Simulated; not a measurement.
Q: Each is relaxed and computed with an electronic-structure code at the r²SCAN level (PAW). Which is the only one with a gap?
(A) ZrGeSb, P4/nmm (Zr on 2c, Ge on 2a, Sb on 2c)
(B) GeTePt, P2_13 (Ge on 4a, Te on 4a, Pt on 4a)
(C) GePt, Pnma (Ge on 4c, Pt on 4c)
(D) MgCoGe, P4/nmm (Mg on 2c, Co on 2a, Ge on 2c)

A: B, GeTePt, P2_13 (Ge on 4a, Te on 4a, Pt on 4a). GeTePt: gap 0.37 eV (indirect); GePt: metal; MgCoGe: metal; ZrGeSb: metal. Standing as an ambient phase not checked: GeTePt, P2_13 (Ge on 4a, Te on 4a, Pt on 4a); MgCoGe, P4/nmm (Mg on 2c, Co on 2a, Ge on 2c); ZrGeSb, P4/nmm (Zr on 2c, Ge on 2a, Sb on 2c). All cells were relaxed under the symmetry of their starts (and spin orders); stability against distortions was not tested throughout. Rows with no word on spin ran without spin polarisation. Scalar-relativistic: spin–orbit coupling is off unless named, which matters more the heavier the elements.

Potentials: the earlier of the program's two PAW sets. The files were generated under PBE; for other functionals the program regenerates the frozen cores, and for LDA and PBEsol the local potential too.
